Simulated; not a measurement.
BaTe:
```
CELL_PARAMETERS angstrom
      5.85885     0.00000     0.00000
     -2.92942     5.07391     0.00000
      0.00000     0.00000    33.00000
ATOMIC_POSITIONS crystal
  Ba 0.33333 0.66667 0.45024
  Te 0.66667 0.33333 0.44606
  Te 0.33333 0.66667 0.55394
  Ba 0.66667 0.33333 0.54976
```
Free-standing layer in the xy plane with vacuum along z and no interaction between images.

Relaxed with PBE.

Problem. All from PBE (plane waves, PAW), unless another level is named. Give the hole effective mass with spin–orbit coupling, in the valley at K.

Solution. 3.7 mₑ.

Problem. Give the hole effective mass, in the valley at K.

Solution. 2.9 mₑ.

Problem. What about the electron effective mass with spin–orbit coupling, in the valley at K?

Solution. 0.72 mₑ.

Problem. Predict the gap with spin–orbit coupling.

Solution. 2.64 eV.

Space group P-3m1. The layer was typed in or built on a layer type; whether it exists free-standing was not checked. The PBE relaxation kept the symmetry of its start; whether a distortion lowers the energy is not shown. Spin–orbit coupling is left out wherever it is not named.

Potentials: the later of the program's two PAW sets.
